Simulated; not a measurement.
Consider the following.

Starting cell, PtAs₂ (space group Pa-3):

```
PtAs2
1.0
    6.05844     0.00000     0.00000
    0.00000     6.05844     0.00000
    0.00000     0.00000     6.05844
As Pt
8 4
Direct
  0.38339   0.38339   0.38339
  0.61661   0.61661   0.61661
  0.11661   0.61661   0.88339
  0.88339   0.38339   0.11661
  0.88339   0.11661   0.61661
  0.11661   0.88339   0.38339
  0.61661   0.88339   0.11661
  0.38339   0.11661   0.88339
  0.00000   0.00000   0.00000
  0.50000   0.00000   0.50000
  0.50000   0.50000   0.00000
  0.00000   0.50000   0.50000
```

The atoms are displaced by Q × the pattern below (from a DFPT mode at Γ, largest move 1; Q in Å), at fixed cell. It is one choice among 3 degenerate patterns.

```csv
atom,x,y,z
As1,-0.550,-0.504,0.666
As2,0.550,0.504,-0.666
As3,-0.550,-0.504,-0.666
As4,0.550,0.504,0.666
As5,-0.550,0.504,-0.666
As6,0.550,-0.504,0.666
As7,-0.550,0.504,0.666
As8,0.550,-0.504,-0.666
```

Atoms not listed stay in place.

Calculation: PBE (plane waves to 420 eV, PAW, scalar-relativistic). k mesh 5×5×5 (Γ-centred), Fermi-Dirac smearing 0.05 eV. Energies are smeared free energies. PtAs2 is run without spin polarisation. PtAs2 was relaxed with its symmetry unable to fall. Spin-orbit coupling is left out, though Pt is heavy. ΔE is measured from the undisplaced structure.

The scan covers Q from -0.100 to 0.100 Å in 13 points.

Which space group does the distorted structure have?

P2_1/c (No. 14), lowered from Pa-3.

Is the energy the same for equal positive and negative displacements?

Even: the same for both signs.

What is the energy change at Q = 0.100 Å?

653 meV/cell.

What harmonic wavenumber does the curvature at Q = 0 give?

243 cm⁻¹.

(For displaced atoms, the force is minus the slope of the energy, and its curvature is a force constant, which sets phonon frequencies.)
